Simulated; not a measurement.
How far is this Hf5S from the hull?

These are results of DFT PBE, scalar-relativistic, plane waves, PAW, not measurements. All cells share a 420 eV cutoff and Γ-centred k meshes spaced at most about 0.3 Å⁻¹ (about 0.25 or finer for metals, 2π included). No spin polarisation.

Energies over the elements count from the elements' standard structures at the same level, with no fitted energy shifts.

These are static total energies at zero pressure. Spin–orbit coupling, which can matter for Hf, is left out. The reference form of S is held partly by dispersion forces, which this level lacks.

The competitors are the elements and 4 reference phases of this chemical system (from databases or known types: Hf2S, HfS, HfS2, HfS3), relaxed at the same level; other known phases may be missing.

The candidate was reached from: Hf5Pb type (P4/mmm).

```yaml
crystal:
  lattice:
    - [3.17441, 0.00000, 0.00000]
    - [0.00000, 3.17441, 0.00000]
    - [0.00000, 0.00000, 12.39239]
  atoms:
    - { symbol: Hf, position: [0.50000, 0.50000, 0.31986] }
    - { symbol: Hf, position: [0.50000, 0.50000, 0.68014] }
    - { symbol: Hf, position: [0.00000, 0.00000, 0.13850] }
    - { symbol: Hf, position: [0.00000, 0.00000, 0.86150] }
    - { symbol: Hf, position: [0.00000, 0.00000, 0.50000] }
    - { symbol: S, position: [0.50000, 0.50000, 0.00000] }
```

Problem. Is it stable, and against what?

Solution. Not stable. Its formation energy is -0.280 eV/atom. The lowest competing mixture at this composition is this:

```
phase         space group             source  share of atoms  ΔE_f (eV/atom)
   Hf                   -            element          0.5000         -0.0012
 Hf2S  P6_3/mmc (No. 194)  Materials Project          0.5000          -1.025
```

The lowest database cell of Hf (-0.0012) lies slightly below the reference, hence the non-zero entry.

The mixture lies at -0.513 eV/atom, and the candidate lies 0.23 eV/atom above it. The candidate matches no cell in the subsets of the Crystallography Open Database and the Materials Project at hand. A phase this far over the hull is unlikely to be made.
